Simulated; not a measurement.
AlRu:
Space group Pm-3m (No. 221); a = 2.976 Å, b = 2.976 Å, c = 2.976 Å, α = 90.00°, β = 90.00°, γ = 90.00°

```tsv
atom	site	symmetry	x	y	z
Al	1a	m-3m	0.0000	0.0000	0.0000
Ru	1b	m-3m	0.5000	0.5000	0.5000
```

Relaxed with PBEsol.

Q: Decompose the optical modes at the zone centre into irreducible representations, and say which are infrared and Raman allowed.

A: Point group m-3m: Γ_opt = T1u. Infrared: T1u. Raman: none.

Q: Assign frequencies (DFPT, plane-wave PAW PBEsol).

A: T1u 321 cm⁻¹.

Symmetry was held in the PBEsol relaxation; phonons on a q-mesh show no instability. No spin polarisation was allowed. As this level gives no gap, phonon frequencies hold no LO–TO term and depend on the k-mesh and smearing (Fermi–Dirac, 0.1 eV here).

Potentials: the later of the program's two PAW sets.
